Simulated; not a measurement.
All numbers below come from DFT PBE, scalar-relativistic, plane waves, PAW. All cells share a 420 eV cutoff and Γ-centred k meshes spaced at most about 0.3 Å⁻¹ (about 0.25 or finer for metals, 2π included). No spin polarisation.

These are static total energies at zero pressure.

**Question.** Order these relaxed structures of TlPdN by energy, lowest first, with the energy over the lowest of them.
A.

```
Tl Pd N
1.0
    -1.85695    2.92099    2.97665
     1.85695   -2.92099    2.97665
     1.85695    2.92099   -2.97665
Tl Pd N
1 1 1
Direct
  0.00000 0.00000 0.00000
  0.50000 0.50000 0.00000
  0.50000 0.00000 0.50000
```

B.

```
Tl Pd N
1.0
     3.97787    0.00000    0.00000
     0.00000    5.36693    0.00000
     0.00000    0.00000    5.50300
Tl Pd N
2 2 2
Cartesian
  0.0000 0.0000 0.0000
  1.9889 0.0000 2.7515
  0.0000 2.6835 1.3519
  0.0000 2.6835 4.1511
  1.9889 2.6835 0.6102
  1.9889 2.6835 4.8928
```

C.

```
Tl Pd N
1.0
     7.92122    0.00000    0.00000
     0.00000    5.55420    0.00000
     0.00000    0.00000    5.59477
Tl Pd N
4 4 4
Direct
  0.00000 0.50000 0.50000
  0.50000 0.50000 0.50000
  0.25000 0.00000 0.67719
  0.75000 0.00000 0.32281
  0.00000 0.25760 0.00000
  0.50000 0.25760 0.00000
  0.00000 0.74240 0.00000
  0.50000 0.74240 0.00000
  0.25000 0.39045 0.05013
  0.75000 0.39045 0.94987
  0.25000 0.60955 0.05013
  0.75000 0.60955 0.94987
```

D.

```
Tl Pd N
1.0
     3.75948    0.00000    0.00000
     0.00000    6.18927    0.00000
     0.00000    0.00000    5.04072
Tl Pd N
2 2 2
Direct
  0.00000 0.14324 0.44957
  0.50000 0.85676 0.94957
  0.50000 0.55746 0.45000
  0.00000 0.44254 0.95000
  0.50000 0.40386 0.09428
  0.00000 0.59614 0.59428
```

**Answer.** C (0 meV/atom), B (18 meV/atom), A (331 meV/atom), D (392 meV/atom). Forms: C Pmma; B Pmmm; A Immm; D Pmn2_1. Counting N atoms around Pd and Tl (those within 1.25 times the shortest such distance or 1.15 times the sum of covalent radii; a plus sign parts nearer from farther groups; the shortest distance is added where it exceeds 1.18 times the sum of covalent radii; a slash parts the counts of unlike sites): C has Tl 2 from 3.0 Å/4+4 from 3.3 Å, Pd 2; B has Tl 4 from 3.4 Å/8 from 3.4 Å, Pd 2; A has Tl 2+4 from 2.9 Å, Pd 2; D has Tl 3+1 from 2.9 Å, Pd 3. C holds N–N pairs (shortest 1.22 Å); B holds N–N pairs (shortest 1.22 Å) (bonds between like non-metal atoms; other contacts aren't counted). Origin: A, B and D, invented; C, invented, then shaken at random and relaxed again. Even the lowest of the cells shown lies +0.29 eV/atom against the elements.

The k mesh leaves some 4 meV/atom of noise in the energy of each metallic cell. These runs have no spin–orbit coupling, which can matter for Tl. Cells relaxed within their symmetry can be saddle points. Some types were kept out of the candidates beforehand, so the set may lack a known form.
